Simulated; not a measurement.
A short materials screen. The figure of merit zT = S²σT/(κ_e + κ_L) asks for a large power factor and a small lattice thermal conductivity.

Si serves as the reference. p-type doping of 3e19 cm⁻³, T = 300 K, cubic crystals. Assumed for all rows: τ = 5 fs, κ_L = 5 times the amorphous limit, Lorenz number 2.0×10⁻⁸ WΩ/K².

Computed with a plane-wave PAW program. gap, Seebeck coefficient, power factor at 10 fs: PBEsol with spin–orbit coupling, rigid bands, constant relaxation time, 300 K; conductivity mass, dilute limit: PBEsol with spin–orbit coupling, conductivity mass at 300 K from full bands, harmonic mean over directions; summed sound speed, volume per atom: r²SCAN, elastic tensor and relaxed cell. Band-transport values of all rows: cell and atoms relaxed with PBEsol.

Runs started from generated or typed cells of the structure named: ZnTe (for some of its values); GaP (for some of its values); Si (for some of its values); AlP (for some of its values); AlSb (for some of its values); AlAs (for some of its values); InP (for some of its values); BP (for some of its values); GaAs (for some of its values). Spin–orbit coupling is left out unless named.

```
crystal                       E_g (eV)  S (μV/K)  power factor at 10 fs (μW/(cm·K²))  conductivity mass, dilute limit (mₑ)  v_l + 2v_t (km/s)  V (Å³/atom)
----------------------------  --------  --------  ----------------------------------  ------------------------------------  -----------------  -----------
ZnTe (zinc blende)                0.96       169                                5.12                                  0.46                8.1        28.56
GaP (zinc blende)                 1.43       233                                9.56                                  0.48               13.8        20.25
Si (diamond type), reference      0.45       229                                12.5                                     –               19.9        20.17
AlP (zinc blende)                 1.43       307                                11.7                                  0.68               17.6        20.56
AlSb (zinc blende)                0.93       159                                5.20                                  0.39               10.4        29.46
AlAs (zinc blende)                1.25       217                                6.61                                  0.59               13.0        22.88
InP (zinc blende)                 0.54       233                                8.12                                  0.56               10.3        25.76
BP (zinc blende)                  1.10       237                                11.3                                  0.42               26.9        11.67
GaAs (zinc blende)                0.32       162                                5.15                                     –               11.1        22.74
```

The figures follow from the printed values by these rules: power factor = value at 10 fs × τ/10 fs; σ = power factor/S²; κ = 5 × 0.5567 (v_l + 2v_t)/V^(2/3) + LσT, with LσT = 6.0×10⁻⁴ σ; zT = 0.03 × power factor/κ in these units.

**Question.** Compute power factor, σ, κ and zT for AlP, showing the steps.

**Answer.** 
- power factor: 11.7 × 5/10 = 5.850 μW/(cm·K²)
- σ = 10⁶ × 5.850/(307)² = 62.07 S/cm
- κ = 5 × 0.5567 × 17.6/20.56^(2/3) + 6.0×10⁻⁴ × 62.07 = 6.565 W/(m·K)
- zT = 0.03 × 5.850/6.565 = 0.027

**Question.** Rank all rows by zT, highest first.

**Answer.** The same steps for every row:

```tsv
crystal	power factor (μW/(cm·K²))	σ (S/cm)	κ total (W/(m·K))	zT
ZnTe (zinc blende)	2.560	89.63	2.467	0.031
GaP (zinc blende)	4.780	88.05	5.223	0.027
Si (diamond type), reference	6.250	119.2	7.547	0.025
AlP (zinc blende)	5.850	62.07	6.565	0.027
AlSb (zinc blende)	2.600	102.8	3.097	0.025
AlAs (zinc blende)	3.305	70.19	4.532	0.022
InP (zinc blende)	4.060	74.78	3.332	0.037
BP (zinc blende)	5.650	100.6	14.614	0.012
GaAs (zinc blende)	2.575	98.12	3.908	0.020
```

Ranking by zT, highest first: InP (0.037 ± 0.0066) ≈ ZnTe (0.031 ± 0.0056) ≈ GaP (0.027 ± 0.0050) ≈ AlP (0.027 ± 0.0049) ≈ Si (0.025 ± 0.0045) ≈ AlSb (0.025 ± 0.0045) ≈ AlAs (0.022 ± 0.0040) ≈ GaAs (0.020 ± 0.0036), BP (0.012 ± 0.0021). The ± follows from allowances picked for this note (Seebeck coefficient 5 %, power factor at 10 fs 15 %, summed sound speed 3 %, volume per atom 1 %, 10 % for the model), carried to first order and added in quadrature; ≈ joins neighbours closer than their two ± added in quadrature. On this figure 1 of 8 candidates do clearly better than the reference.

τ and κ_L are assumptions, so zT ranks band structures and softness and predicts no measured value: such a κ_L supposes heavy alloying or nanostructuring, and stiff single crystals conduct many times more. Whether the doping can be reached is untested. Where several phases of a formula are at hand, those over 0.1 eV/atom above the lowest were not drawn (by r²SCAN where it compared them, else by the largest value; a layered or molecular lowest phase counts only with a dispersion term); other phases could lie lower still. The rows are a sample and no shortlist: familiar crystals first, some related and some not, whatever their agreement with measurement; tables with many equal figures were not kept. Limits of the draw: cubic crystals, gap of 0.15 to 3.5 eV, |S| over 40 μV/K, heavy elements only with spin–orbit coupling; no unfamiliar magnets, and cubic perovskites only if shown or known to be stable. As a rule kept out of such tables: 4f compounds, open-shell compounds run without a Hubbard term, cells found unstable in the tests at hand, cells close to a higher symmetry, and runs set to a pressure or over 12 % in volume from the crystal's fullest run. A dash marks a value that is not given here.
